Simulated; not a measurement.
# Is this TiC8 stable against decomposition?

Theory: DFT PBE+D3(BJ), scalar-relativistic, plane waves, PAW. Settings: cutoff 420 eV, Γ-centred meshes spaced at most about 0.3 Å⁻¹, and about 0.25 Å⁻¹ or finer for metals (2π included), Gaussian smearing. No spin polarisation.

Formation energies are uncorrected and refer to the elements' standard structures at the same level.

All energies are static (0 K, no zero-point motion).

The competitors are the elements and 3 reference phases of this chemical system (from databases or known types: Ti2C, Ti8C5, TiC), relaxed at the same level; other known phases may be missing.

The candidate was reached from: Ti between graphite sheets, stage 1.

```cif
data_structure
_symmetry_space_group_name_H-M 'P6/mmm'
_symmetry_Int_Tables_number 191
_cell_length_a 5.0010
_cell_length_b 5.0010
_cell_length_c 3.6382
_cell_angle_alpha 90.000
_cell_angle_beta 90.000
_cell_angle_gamma 120.000
_cell_volume 78.80
loop_
_atom_site_label
_atom_site_type_symbol
_atom_site_symmetry_multiplicity
_atom_site_Wyckoff_symbol
_atom_site_fract_x
_atom_site_fract_y
_atom_site_fract_z
_atom_site_occupancy
Ti1 Ti 1 b 0.00000 0.00000 0.50000 1
C1 C 2 c 0.33333 0.66667 0.00000 1
C2 C 6 l 0.33662 0.16831 0.00000 1
```

The lowest competing mixture at this composition:

| phase | space group | source | share of atoms | ΔE_f (eV/atom) |
| --- | --- | --- | --- | --- |
| C | - | element | 0.7778 | -0.0004 |
| TiC | Fm-3m (No. 225) | Materials Project | 0.2222 | -0.903 |

The lowest database cell of C (-0.0004) lies slightly below the reference, hence the non-zero entry.

Question: What are the hull's energy here, the candidate's formation energy and its margin?

Answer: The hull lies at -0.201 eV/atom, the weighted sum of the last column. The candidate has 0.176 eV/atom, which is 0.38 eV/atom above it. The candidate matches no cell in the subsets of the Crystallography Open Database and the Materials Project at hand. The margin is far too high for a likely synthesis. It holds C–C nets (shortest 1.43 Å).
